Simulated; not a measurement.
B:
```
B
1.0
    2.91652     0.00000     0.00000
    0.00000     5.05522     0.00000
    0.00000     0.00000    26.00000
B
5
Cartesian
  0.00000   1.65778  13.00000
  0.00000   3.39744  13.00000
  1.45826   0.82042  13.00000
  1.45826   2.52761  13.00000
  1.45826   4.23481  13.00000
```
Free-standing layer in the xy plane with vacuum along z and no interaction between images.

Relaxed with r²SCAN+D4.

Question: All from DFT-r²SCAN+D4 with PAW potentials, unless another level is named. Give the electronic character.

Answer: metallic.

Question: Next, the work function?

Answer: 4.94 eV.

Space group Pmmm (β12 borophene-type). The layer was typed in or built on a layer type; whether it exists free-standing was not checked. It is flat by the symmetry kept. Symmetry was held in the r²SCAN+D4 relaxation; whether a distortion lowers the energy is not shown.

Potentials: the later of the program's two PAW sets.
